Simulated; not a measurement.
Here is the system:

Cu3N (ReO3 type, space group Pm-3m)

```
Cu3N
1.0
    3.78716     0.00000     0.00000
    0.00000     3.78716     0.00000
    0.00000     0.00000     3.78716
N Cu
1 3
Direct
  0.00000   0.00000   0.00000
  0.50000   0.00000   0.00000
  0.00000   0.00000   0.50000
  0.00000   0.50000   0.00000
```

The volume is varied about the relaxed value V₀ at fixed cell shape. Symmetry pins the atoms to their sites.

These are r2SCAN (plane waves to 500 eV, PAW, scalar-relativistic) values and carry that method's errors. k mesh 9×9×9 (Γ-centred), Fermi-Dirac smearing 0.05 eV. The energy includes the smearing's −TS. Compression counts positive. Cu3N is run without spin polarisation. Cu3N was relaxed with its symmetry unable to fall. The zero of ΔE is the relaxed starting cell.

The scan covers V/V₀ from 0.940 to 1.060 in 13 points.

What bulk modulus B₀ follows from a third-order Birch-Murnaghan fit?

129 GPa.

What is the fitted pressure derivative B₀′?

4.7.

(Under strain, the slope of the energy per volume gives the stress and its curvature an elastic modulus.)
